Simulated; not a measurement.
A run. Input:

Input:
```yaml
crystal:
  lattice:
    - [1.5675423774, 0.9050210135, 5.1041952089]
    - [-1.5675423774, 0.9050210135, 5.1041952089]
    - [0.0, -1.8100420271, 5.1041952089]
  atoms:
    - { symbol: Al, position: [0.0052644132, 0.0052644132, 0.0052644132] }
    - { symbol: N, position: [0.8728437416, 0.8728437416, 0.8728437416] }
    - { symbol: Si, position: [0.4930150312, 0.4930150312, 0.4930150312] }
    - { symbol: C, position: [0.3788438141, 0.3788438141, 0.3788438141] }
kpoints:
  mp_grid: { grid: [15, 15, 15] }
basis: { xc_grid: 2 }
hamiltonian:
  xc: pbe
  pseudopotentials: { kind: paw }
scf:
  occupations: { method: gaussian, width: 0.05 }
relax:
  f_tol: 0.01
  max_steps: 60
  cell: { stress_tol: 0.03 }
output: { eigenvalues: true }
```

Output (shortened):

```
basis.fft_grid_basis auto: the FFT boxes are laid along the combinations [[1, 0, -1], [0, 1, -1], [0, 0, 1]] of the cell's own vectors, 3.135, 3.135 and 5.416 …
Pseudopotential: Al, paw, valence charge 3
Pseudopotential: N, paw, valence charge 5
Pseudopotential: Si, paw, valence charge 4
Pseudopotential: C, paw, valence charge 4
Functional definition: PBE
Crystal: 4 atoms, lattice volume = 43.447 Å³
Basis set: ecut = 420 eV, 833 PW (Γ), FFT grids on a1−a3, a2−a3, a3, exchange–correlation on 48×48×80 points (8 copies of the dense FFT grid, shifted against one another)
Bands: 12, of which v1, the nominal top of the filled ones, is band 8 counted from 1 (7 counted from 0)
Symmetry: 6 space group operations
Space group: R3m (ITA 160), of the structure as read, at distance tolerance 3.5e-5 Å
k-points: 344 of 3375 (time reversal used)
SCF iter   1: F=—  HF=-1809.571974 eV  |F-HF|=—  |Δ(HF+E_count)|=         —  Δρ=5.55e-3  dr2=3.59e-2  ethr=1.77e-3  ⟨swp⟩=5.6  Hψ=27797  notcnv=0
preconditioner: auto → none
SCF iter   2: F=—  HF=-1809.561659 eV  |F-HF|=—  |Δ(HF+E_count)|=   1.03e-2  Δρ=2.04e-3  dr2=3.17e-3  ethr=2.24e-4  ⟨swp⟩=2.1  Hψ=8244  notcnv=0
SCF iter   3: F=—  HF=-1809.560768 eV  |F-HF|=—  |Δ(HF+E_count)|=   8.91e-4  Δρ=5.74e-4  dr2=7.98e-5  ethr=1.98e-5  ⟨swp⟩=3.0  Hψ=7630  notcnv=0
SCF iter   4: F=—  HF=-1809.560740 eV  |F-HF|=—  |Δ(HF+E_count)|=   2.78e-5  Δρ=1.64e-4  dr2=6.52e-6  ethr=4.99e-7  ⟨swp⟩=3.0  Hψ=6974  notcnv=0
SCF iter   5: F=—  HF=-1809.560743 eV  |F-HF|=—  |Δ(HF+E_count)|=   2.60e-6  Δρ=3.88e-5  dr2=1.67e-6  ethr=4.07e-8  ⟨swp⟩=2.0  Hψ=6121  notcnv=0
SCF iter   6: F=-1809.560742 eV  HF=-1809.560742 eV  |F-HF|=4.31e-9  |Δ(HF+E_count)|=   3.91e-7  Δρ=9.64e-6  dr2=2.93e-8  ethr=6.25e-10  ⟨swp⟩=4.0  Hψ=20153  notcnv=0
the search or the solves at the SCF's close seem to have found levels that the self-consistency loop had missed (the run counts 2) …
SCF 1 converged in 6 iterations: F = -1809.560742 eV  dr2 = 2.93e-8
relax step   1: F+E_penalty+E_count = -1809.56074220 eV  Δ(F+E_penalty+E_count) = +0.000e0 eV  max|allowed force component| = 3.008e-3 eV/Å  Δτ_max = 0.0000 Å  P = +0.017 GPa  Ω = 43.447 Å³  (6 SCF iters, dr2 threshold 1.00e-7 eV, accepted)
Crystal: 4 atoms, lattice volume = 43.447 Å³
iter 1 solved again at ethr=2.76e-7 eV; its pass at ethr=3.10e-3 eV (dr2=4.41e-5 eV) is discarded
SCF iter   1: F=—  HF=-1809.560787 eV  |F-HF|=—  |Δ(HF+E_count)|=         —  Δρ=1.10e-5  dr2=4.50e-8  ethr=2.76e-7  ⟨swp⟩=3.1  Hψ=39475  notcnv=0
preconditioner: auto → none
SCF iter   2: F=—  HF=-1809.560742 eV  |F-HF|=—  |Δ(HF+E_count)|=   4.43e-5  Δρ=5.75e-6  dr2=1.50e-8  ethr=2.81e-10  ⟨swp⟩=2.3  Hψ=7151  notcnv=0
SCF iter   3: F=—  HF=-1809.560742 eV  |F-HF|=—  |Δ(HF+E_count)|=  5.37e-10  Δρ=3.28e-6  dr2=2.35e-9  ethr=9.39e-11  ⟨swp⟩=2.6  Hψ=6160  notcnv=0
SCF iter   4: F=—  HF=-1809.560742 eV  |F-HF|=—  |Δ(HF+E_count)|=   2.56e-9  Δρ=5.17e-7  dr2=7.42e-11  ethr=1.47e-11  ⟨swp⟩=2.4  Hψ=6740  notcnv=0
SCF iter   5: F=—  HF=-1809.560742 eV  |F-HF|=—  |Δ(HF+E_count)|=  2.82e-11  Δρ=2.30e-7  dr2=2.13e-11  ethr=1.00e-12  ⟨swp⟩=1.2  Hψ=4566  notcnv=0
SCF iter   6: F=-1809.560742 eV  HF=-1809.560742 eV  |F-HF|=2.27e-13  |Δ(HF+E_count)|=  4.55e-13  Δρ=5.63e-8  dr2=8.87e-13  ethr=1.00e-12  ⟨swp⟩=5.0  Hψ=16241  notcnv=0
SCF 2 converged in 6 iterations: F = -1809.560742 eV  dr2 = 8.87e-13
relax step   2: F+E_penalty+E_count = -1809.56074221 eV  Δ(F+E_penalty+E_count) = -9.545e-9 eV  max|allowed force component| = 3.047e-3 eV/Å  Δτ_max = 0.0000 Å  P = +0.017 GPa  Ω = 43.447 Å³  stress off target by 1.84e-2 GPa  SCF on the basis re-selected at …
basis re-selected at this cell: Δ(F+E_penalty+E_count) = -9.545e-9 eV, ΔP = +0.000 GPa vs the last step
the relaxation is at rest under the 6 symmetry operations that the run kept from its start: a minimum is not shown …
SCF converged after 6 iterations
Free energy (F): -1809.560742 eV
Harris-Foulkes:  -1809.560742 eV  (|F-HF|=2.27e-13)
Internal energy: -1809.560721 eV  (E = F + TS)
E sigma→0 (E₀):  -1809.560731 eV
Entropy (-TS):   -0.000022 eV (-0.005 meV/atom)
Fermi energy:    9.413927 eV
--- Per-component energies (eV) ---
  E_band       = 35.763949
  E_kinetic    = 291.644933
  E_local      = -344.654630  (includes V_loc(G=0)·N_el)
  E_nonlocal   = 106.875951
  E_hartree    = 114.725482
  E_xc         = -205.998950
  E_vxc        = -215.556022  (∫ρ·V_xc dr)
  E_paw        = -1206.782070  (= ΣΔE_a)
  E_vpaw       = -31.997358  (= ΣTr[D̂ρ^β])
  E_aug_tail   = 0.000106  (compensation charges beyond the density's cutoff)
  E_ewald      = -565.371541
  E_smearing   = -0.000022  (= −TS)
  E_closure    =  0.000000  (closes the sum)
  Σ components = -1809.560742   (vs F -1809.560742, Δ=0.00e0)
  [band-id]    e_kinetic+e_local+e_nonlocal+2·e_hartree+e_vxc+e_vpaw+e_augmentation_tail = 35.763942   (vs E_band 35.763949, Δ=-7.14e-6)
--- Forces (eV/Å), atoms counted from 1 ---
  atom   1  Al     0.00000000     0.00000000    -0.00304583
  atom   2  N      0.00000000     0.00000000     0.00069983
  atom   3  Si     0.00000000     0.00000000     0.00245165
  atom   4  C      0.00000000     0.00000000    -0.00009933
  max |Σ_I F_I| component: 6.32e-6 eV/Å
--- Stress (GPa, compression-positive) ---
        0.018392       0.000000       0.000000
        0.000000       0.018392       0.000000
        0.000000       0.000000       0.014557
  P = ⅓ Tr σ = 0.0171 GPa (0.171 kbar)
--- Band table (eV; the first three rows and the last of 344) ---
  k-point 0: bands = ["-8.7943", "-3.0917", "0.6871", "5.1109", "5.1109", "7.3460", "9.3495", "9.3495", "9.7296", "14.8647", "14.8647", "15.0912"]
  k-point 1: bands = ["-8.7369", "-3.0476", "0.7632", "4.7589", "5.0464", "7.3004", "9.0088", "9.2787", "10.0867", "14.4152", "15.0112", "15.4709"]
  k-point 2: bands = ["-8.5682", "-2.9198", "0.9851", "3.9434", "4.8724", "7.1264", "8.2471", "9.0872", "10.8152", "13.7600", "15.4165", "16.0457"]
  k-point 343: bands = ["-8.6258", "-3.8351", "3.5328", "4.0185", "5.0412", "5.0523", "8.9628", "9.1875", "10.9601", "14.8446", "15.4757", "15.5531"]
--- Relaxed structure (1 steps of the walk, 1 accepted, 1 SCFs on fresh bases) ---
  F+E_penalty+E_count = -1809.56074221 eV   max|allowed force component| = 3.047e-3 eV/Å   (the final SCF, on the basis selected at the relaxed cell)
  cell:  # Å, volume = 43.4467 Å³
    - [1.5675423773786066, 0.905021013529018, 5.104195208902955]
    - [-1.5675423773786066, 0.905021013529018, 5.104195208902955]
    - [0.0, -1.8100420271080362, 5.10419520889409]
  atoms:
    - { symbol: Al, position: [0.0052644132, 0.0052644132, 0.0052644132] }
    - { symbol: N, position: [0.8728437415999998, 0.8728437415999998, 0.8728437415999999] }
    - { symbol: Si, position: [0.49301503119999995, 0.49301503119999995, 0.4930150312] }
    - { symbol: C, position: [0.37884381409999995, 0.37884381409999995, 0.3788438141] }
```

Cost: roughly 30 core-seconds on shared cores.

The start of the workflow was typed in or built on a structure type; neither database checked (COD, Materials Project) lists it. Whether it is the stable phase at ambient conditions was not checked. The cell was relaxed with PBE under the symmetry of its start; its stability against distortions is not shown here.

Potentials: the later of the program's two PAW sets.

The program is a plane-wave DFT code.
